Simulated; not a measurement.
PaB (rocksalt structure)

Method: r²SCAN, scalar-relativistic; collinear spin; PAW, 500 eV, Γ-centred 12×12×12 mesh, 0.05 eV Gaussian smearing. The datasets are the program's generated set soft_2.

```cif
data_structure
_symmetry_space_group_name_H-M 'Fm-3m'
_symmetry_Int_Tables_number 225
_cell_length_a 5.2492
_cell_length_b 5.2492
_cell_length_c 5.2492
_cell_angle_alpha 90.000
_cell_angle_beta 90.000
_cell_angle_gamma 90.000
_cell_volume 144.64
loop_
_atom_site_label
_atom_site_type_symbol
_atom_site_symmetry_multiplicity
_atom_site_Wyckoff_symbol
_atom_site_fract_x
_atom_site_fract_y
_atom_site_fract_z
_atom_site_occupancy
Pa1 Pa 4 b 0.50000 0.00000 0.00000 1
B1 B 4 a 0.00000 0.00000 0.00000 1
```

The start was a prototype's sites filled with these elements, not a measured cell.

Magnetic state: non-magnetic, site spin moments none.

**Question.** Which orbitals carry the states at the Fermi level, and how many states are there?

**Answer.** Within 0.1 eV of it: Pa 5f 52 %, Pa 6d 22 %, B 2p 21 % (shares among the projected shells). The density of states at the Fermi level is about 2.7 states/eV per cell, averaged over 0.3 eV.

Density of states (tetrahedra, averaged over 0.4 eV; states/eV per cell of 2 atoms; energy in eV from the Fermi level; projections on Löwdin-orthogonalised atomic orbitals, summed over sites):

```tsv
E	total	Pa 5f up	Pa 5f down	B 2p	Pa 6d down	Pa 6d up
-6.45	0.9	0.0	0.0	0.0	0.2	0.2
-6.05	1.1	0.0	0.0	0.0	0.2	0.2
-5.65	1.0	0.0	0.0	0.0	0.2	0.2
-5.25	0.8	0.0	0.0	0.0	0.1	0.1
-4.85	0.3	0.0	0.0	0.0	0.0	0.0
-4.45	0.1	0.0	0.0	0.0	0.0	0.0
-4.05	0.0	0.0	0.0	0.0	0.0	0.0
-3.65	0.2	0.0	0.0	0.1	0.0	0.0
-3.25	0.5	0.0	0.0	0.2	0.1	0.1
-2.85	0.9	0.0	0.0	0.3	0.2	0.2
-2.45	1.1	0.1	0.1	0.4	0.2	0.2
-2.05	0.9	0.1	0.1	0.3	0.1	0.1
-1.65	1.7	0.1	0.1	0.6	0.4	0.4
-1.25	2.3	0.2	0.2	0.8	0.5	0.5
-0.85	3.9	0.4	0.4	1.2	0.8	0.8
-0.45	2.0	0.2	0.2	0.7	0.3	0.3
-0.05	2.5	0.6	0.6	0.6	0.3	0.3
0.35	2.3	0.7	0.7	0.3	0.2	0.2
0.75	2.3	0.9	0.9	0.2	0.1	0.1
1.15	7.9	3.7	3.7	0.1	0.2	0.2
1.55	8.5	4.0	4.0	0.1	0.2	0.2
1.95	8.0	3.5	3.5	0.1	0.4	0.4
2.35	3.2	1.3	1.3	0.2	0.2	0.2
2.75	1.0	0.3	0.3	0.1	0.1	0.1
3.15	0.7	0.2	0.2	0.1	0.1	0.1
3.55	0.5	0.1	0.1	0.1	0.1	0.1
3.95	0.6	0.1	0.1	0.1	0.2	0.2
```

These numbers lack spin–orbit coupling. The run wasn't fully tested for a lower electronic state.

Timing: the r2SCAN single point behind this (2 atoms in its input) needed 26 s of wall time on 2 threads (processor not recorded). The program was a development build.
